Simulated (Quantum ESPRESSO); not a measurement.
Field gradients of CaC2 from the PAW reconstruction of the field gradient on a scalar-relativistic PBE ground state (a modified build of Quantum ESPRESSO, JTH datasets). The input of pw.x:

```
&CONTROL
  calculation = 'scf'
  prefix = 'x'
  pseudo_dir = './pseudo'
  outdir = './out'
  tprnfor = .true.
/
&SYSTEM
  ibrav = 0
  nat = 3
  ntyp = 2
  ecutwfc = 40
  ecutrho = 160
  occupations = 'fixed'
  nbnd = 13
/
&ELECTRONS
  conv_thr = 1e-11
/
ATOMIC_SPECIES
Ca 40.078 Ca.GGA_PBE-JTH.UPF
C 12.011 C.GGA_PBE-JTH.UPF
CELL_PARAMETERS angstrom
   -1.875926250000     2.418827400000     2.733732600000
    1.875926250000    -2.418827400000     2.733732600000
    1.875926250000     2.418827400000    -2.733732600000
ATOMIC_POSITIONS crystal
Ca     0.000000000000     0.000000000000     0.000000000000
C      0.370100294600     0.500000000000     0.870100294600
C      0.629899705400     0.500000000000     0.129899705400
K_POINTS automatic
7 7 7 0 0 0
```
The cell was made here from a computed Materials Project entry: strained by +2 % along the third axis of the standard frame and by -1 % across it, atoms relaxed (PBE without dispersion, pw.x of Quantum ESPRESSO, symmetry kept). The parent is CaC2 in Immm; whether this form has been observed was not checked. Stability against distortions was not tested.

Vzz is the sum of three terms, each taken along its main axis: the smooth valence density, the ions (nucleus and frozen core) with the augmentation charges of all other spheres, and the all-electron minus smooth density in the atom's own sphere. The split hangs on the datasets.  Cores are frozen. Against all-electron runs on small test molecules, this scheme's |Vzz| missed by +9 % on C. Ca had no test against all-electron runs.

| site | smooth valence density | ions and other spheres | own sphere | Vzz (a.u.) |
|---|---|---|---|---|
| Ca (atom 1) | -0.010 | 0.007 | ? | ? |
| C (atoms 2, 3) | -0.863 | 0.566 | ? | ? |

Q: What belongs in the gaps?

A: 
- Ca (atom 1), own sphere: -0.217
- Ca (atom 1), Vzz (a.u.): -0.220
- C (atoms 2, 3), own sphere: -0.449
- C (atoms 2, 3), Vzz (a.u.): -0.746
